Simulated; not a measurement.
## TePd2 and its competing phases

Level of theory: DFT PBE, scalar-relativistic, plane waves, PAW. All cells share a 420 eV cutoff and Γ-centred k meshes spaced about 0.3 Å⁻¹ or finer (0.25 for metals, 2π included). No spin polarisation.

The zero of energy is the elements' standard structures at the same level; no fitted shifts are applied.

All energies are static (0 K, no zero-point motion). Spin–orbit coupling, which can matter for Te, is left out. The reference form of Te is held partly by dispersion forces, which this level lacks.

The competitors are the elements and 7 reference phases of this chemical system (from databases or known types: Te2Pd, Te2Pd3, Te3Pd13, Te4Pd9, Te7Pd20, TePd, TePd3), relaxed at the same level; other known phases may be missing.

The candidate was reached from: a cell proposed by chemical analogy.

```xyz
6
Lattice="4.1424 0.0000 0.0000 0.0000 4.1424 0.0000 0.0000 0.0000 6.6325" Properties=species:S:1:pos:R:3 pbc="T T T"
Te    2.0712    0.0000    1.8921
Te    0.0000    2.0712    4.7404
Pd    2.0712    2.0712    0.0000
Pd    2.0712    0.0000    4.6194
Pd    0.0000    0.0000    0.0000
Pd    0.0000    2.0712    2.0131
```

Task: Is it stable, and against what?

Result: Not stable. Its formation energy is -0.267 eV/atom. The lowest competing mixture at this composition is this:

| phase | space group | source | share of atoms | ΔE_f (eV/atom) |
| --- | --- | --- | --- | --- |
| TePd | P6_3/mmc (No. 194) | Materials Project | 0.1333 | -0.350 |
| Te4Pd9 | P2_1/c (No. 14) | Materials Project | 0.8667 | -0.308 |

The mixture lies at -0.314 eV/atom, and the candidate lies 47 meV/atom above it. The candidate matches no cell in the subsets of the Crystallography Open Database and the Materials Project at hand. That margin is within the range where metastable phases are often made. Phonons aren't part of this comparison. It has the Cu2Sb type.
